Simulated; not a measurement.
With r²SCAN (plane waves, PAW), YNbN$_{3}$ in the cubic perovskite structure (Pm-3m) relaxes to a = 4.033 Å. Y has 12 nearest neighbours from 2.85 Å (cuboctahedral); Nb has 6 nearest neighbours from 2.02 Å (octahedral). Against the elements it lies at -0.91 eV/atom, with no fitted shifts.

Electronic character: metallic (no gap). The magnetic state found is non-magnetic (starting moments vanished).

The bulk modulus is 208 GPa. Bader charges are Y +2.16, Nb +2.57, N -1.58 e.

The start of the workflow was typed in or built on a structure type; neither database checked (COD, Materials Project) lists it. Whether it is the stable phase at ambient conditions was not checked. The r²SCAN relaxation kept the symmetry of its start; its stability against distortions is not shown here. The workflow began spin-polarised and lost its moments. Other orbital occupations within this spin state were not tried. The references are the lowest solids computed at this level, not always the standard phases (solids in place of the gases). Scalar-relativistic: spin–orbit coupling is off unless named, which matters more the heavier the elements.

Potentials: the earlier of the program's two PAW sets. The files were generated under PBE; for other functionals the program regenerates the frozen cores, and for LDA and PBEsol the local potential too.
